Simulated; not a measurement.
A starting guess for Zn₄TeS₃:

```xyz
8
Lattice="3.9476 0.0000 0.0000 0.0000 3.9476 0.0000 0.0000 0.0000 11.1655" Properties=species:S:1:pos:R:3 pbc="T T T"
Zn     0.0000     0.0000     0.0000
S      1.9738     0.0000     1.3132
Zn     1.9738     1.9738     2.6263
S      0.0000     1.9738     3.9395
Zn     0.0000     0.0000     5.2526
S      1.9738     0.0000     6.5658
Zn     1.9738     1.9738     8.0440
Te     0.0000     1.9738     9.6873
```

What pressure and largest force component does PBEsol (plane waves, PAW) find here?

-1.1 GPa and 1.10 eV/Å.

Cell and atoms are relaxed under the start's symmetry. What changes?

The volume shrinks by 2.5 % and the energy changes by -26 meV/atom; space group P-4m2 (from Pmm2). Structure at the end of this first relaxation, on a coarse k-mesh:
```xyz
8
Lattice="3.9288 0.0000 0.0000 0.0000 3.9286 0.0000 0.0000 0.0000 10.9887" Properties=species:S:1:pos:R:3 pbc="T T T"
Zn     0.0000     0.0000     0.0785
S      1.9644     0.0000     1.3601
Zn     1.9644     1.9643     2.6421
S      0.0000     1.9643     3.9171
Zn     0.0000     0.0000     5.1944
S      1.9644     0.0000     6.4741
Zn     1.9644     1.9643     7.7585
Te     0.0000     1.9643     9.4112
```

The start of the workflow was typed in or built on a structure type; neither database checked (COD, Materials Project) lists it. Whether it is the stable phase at ambient conditions was not checked. Symmetry was held in the PBEsol relaxation; its stability against distortions is not shown here. Spin–orbit coupling is left out wherever it is not named.

Potentials: the earlier of the program's two PAW sets. The files were generated under PBE; for other functionals the program regenerates the frozen cores, and for LDA and PBEsol the local potential too.
